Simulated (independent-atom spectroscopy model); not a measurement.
**YMnO₃: photoelectron survey**

Material: YMnO₃, density 4.917 g/cm³ (from a cell in the Crystallography Open Database). Peak areas are calculated for a homogeneous solid (computed cross sections, dipole angular factors, TPP-2M paths, tabulated binding energies of the elements, no chemical shifts). The TPP-2M gap parameter is set to 0, which shortens the paths if the solid is an insulator. At this photon energy non-dipole terms are ignored and TPP-2M is extrapolated. Listed are full shells bound by more than 14 eV, with kinetic energy above 150 eV and area above 1 % of the strongest (a doublet is listed only if both partners pass the cuts on binding and kinetic energy, and then whole if its stronger partner passes 1 %); Auger lines and the 2s levels of N, O and F are left out, and shallow levels are bands in real solids.

Input settings:

```yaml
task: "xps"
elements: ["Y", "Mn", "O"]
counts: [1, 1, 3]
density: 4.917   # g/cm^3
photon_energy: 9251.7   # eV
source_analyser_angle: 90   # deg
valence_electrons: 28
tpp_gap_parameter: 0.0   # eV
```

Conditions: photon energy 9251.7 eV, 90° between source and analyser.

```
binding energy (eV)  assignment  relative intensity
               23.1     Y 4p3/2                 1.1
               24.4     Y 4p1/2                0.64
               43.8        Y 4s                 2.0
               47.2       Mn 3p                 1.1
               82.3       Mn 3s                 2.8
              298.8     Y 3p3/2                 8.8
              310.6     Y 3p1/2                 4.9
              392.0        Y 3s                12.8
              532.0        O 1s                 9.4
              638.7    Mn 2p3/2                 5.3
              649.9    Mn 2p1/2                 2.9
              769.1       Mn 2s                18.5
             2080.0     Y 2p3/2                49.6
             2156.0     Y 2p1/2                27.7
             2373.0        Y 2s                60.4
             6539.0       Mn 1s               100.0
```

Task: How do the shares of the listed intensity compare with the atomic fractions?

Result: Y: 54.6 % of the intensity, 20.0 % of the atoms; Mn: 42.4 % of the intensity, 20.0 % of the atoms; O: 3.0 % of the intensity, 60.0 % of the atoms. Subshell cross sections and mean free paths differ from peak to peak.
